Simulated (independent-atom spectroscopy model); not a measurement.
**Photoelectron survey of Nb₅B₆**

Material: Nb₅B₆, density 7.313 g/cm³ (from a DFT-relaxed cell). Simulated survey. Each area is atoms × Dirac-Hartree-Slater cross section × dipole angular factor (unpolarised light) × TPP-2M mean free path, with flat transmission and tabulated elemental binding energies, so there are no chemical shifts. The TPP-2M gap parameter is set to 0, which shortens the paths if the solid is an insulator. Listed are full shells bound by more than 14 eV, with kinetic energy above 150 eV and area above 1 % of the strongest (a doublet is listed only if both partners pass the cuts on binding and kinetic energy, and then whole if its stronger partner passes 1 %); Auger lines and the 2s levels of N, O and F are left out, and shallow levels are bands in real solids.

Conditions: photon energy 1486.7 eV, 54.7° between source and analyser.

Peaks as binding energy (eV) (assignment, relative intensity): 30.8 (Nb 4p3/2, 16.7), 32.6 (Nb 4p1/2, 8.7), 56.4 (Nb 4s, 8.6), 188.0 (B 1s, 11.6), 202.3 (Nb 3d5/2, 95.1), 205.0 (Nb 3d3/2, 65.4), 360.6 (Nb 3p3/2, 100.0), 376.1 (Nb 3p1/2, 50.6), 466.6 (Nb 3s, 37.7).

**Question.** How do the shares of the listed intensity compare with the atomic fractions?

**Answer.** Nb: 97.1 % of the intensity, 45.5 % of the atoms; B: 2.9 % of the intensity, 54.5 % of the atoms. Subshell cross sections and mean free paths differ from peak to peak.
